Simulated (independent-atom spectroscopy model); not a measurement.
# Electron backscattering and penetration of La₂ZnAs₄

Material: La₂ZnAs₄, density 6.307 g/cm³ (from a DFT-relaxed cell). Monte Carlo simulation with 6000 electron tracks, free-atom Dirac elastic cross sections and the Joy-Luo stopping power; no straggling, secondaries or channelling.

Input settings:

```yaml
task: "sem"
elements: ["La", "Zn", "As"]
counts: [2, 1, 4]
density: 6.307   # g/cm^3
beam_energy: [2, 3, 50]   # keV
tilt: 70   # deg
```

Beam tilt 70° from the normal.

```tsv
beam (keV)	backscatter coefficient	mean exit energy / beam energy	depth holding 99 % of tracks (nm)	median deposition depth (nm)	radius holding 90 % of exits (nm)
2	0.59	0.77	38	7.8	24
3	0.60	0.78	68	15	42
50	0.63	0.84	6000	1600	3400
```

Run: 1.2 s of CPU time on 1 thread of Intel(R) Xeon(R) Processor @ 2.60GHz (shared host), peak memory 0.87 GiB.
